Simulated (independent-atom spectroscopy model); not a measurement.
# LiAg₃F₈: electron backscattering and penetration

Material: LiAg₃F₈, density 4.922 g/cm³ (from a DFT-relaxed cell). Monte Carlo simulation with 6000 electron tracks, free-atom Dirac elastic cross sections and the Joy-Luo stopping power; no straggling, secondaries or channelling.

Input settings:

```yaml
task: "sem"
elements: ["Li", "Ag", "F"]
counts: [1, 3, 8]
density: 4.922   # g/cm^3
beam_energy: [2, 5, 15]   # keV
tilt: 70   # deg
```

Beam tilt 70° from the normal.

```csv
beam (keV),backscatter coefficient,mean exit energy / beam energy,depth holding 99 % of tracks (nm),median deposition depth (nm),radius holding 90 % of exits (nm)
2,0.53,0.74,42,8.5,29
5,0.56,0.77,170,39,110
15,0.58,0.81,1000,250,610
```

Run: 0.25 s of CPU time on 1 thread of Intel(R) Xeon(R) Processor @ 2.60GHz (shared host), peak memory 0.87 GiB.
